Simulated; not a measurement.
Input:

MgTe:
```cif
data_Mg4Te4
_chemical_formula_sum 'Mg4 Te4'
_space_group_name_H-M_alt 'F-43m'
_space_group_IT_number 216
_space_group_name_Hall 'F -4 2 3'
_cell_length_a 6.50939
_cell_length_b 6.50939
_cell_length_c 6.50939
_cell_angle_alpha 90.000
_cell_angle_beta 90.000
_cell_angle_gamma 90.000
loop_
_atom_site_label
_atom_site_type_symbol
_atom_site_symmetry_multiplicity
_atom_site_Wyckoff_symbol
_atom_site_fract_x
_atom_site_fract_y
_atom_site_fract_z
_atom_site_occupancy
Mg1 Mg 4 a 0.00000 0.00000 0.00000 1
Te1 Te 4 d 0.75000 0.75000 0.75000 1
```
(The calculation used a cell of 2 atoms; values per cell refer to that cell.)

This is the PBE-relaxed structure.

Question: All from the unnamed program at the PBE level (PAW), unless another level is named. Predict the formation energy from the elements (no fitted shifts).

Answer: -0.88 eV/atom.

Question: What about the hole effective mass, band 1 of 3 at the edge?

Answer: 0.92 along [100], 8.1 along [110], 2.2 along [111] (mₑ).

Question: Next, the gap with spin–orbit coupling?

Answer: 2.07 eV.

Question: What about the hole effective mass with spin–orbit coupling, band 1 of 2 at the edge?

Answer: 0.85 along [100], 1.6 along [110], 2.1 along [111] (mₑ).

Question: Next, the hole effective mass, band 3 of 3 at the edge?

Answer: 0.20 along [100], 0.17 along [110], 0.16 along [111] (mₑ).

Question: Next, the weight of the valence-edge state by species (Voronoi cells)?

Answer: Te 83 %, Mg 17 %.

The PBE relaxation kept the symmetry of its start. The references are the lowest solids computed at this level, not always the standard phases. Scalar-relativistic: spin–orbit coupling is off unless named, which matters more the heavier the elements.

Potentials: the later of the program's two PAW sets.
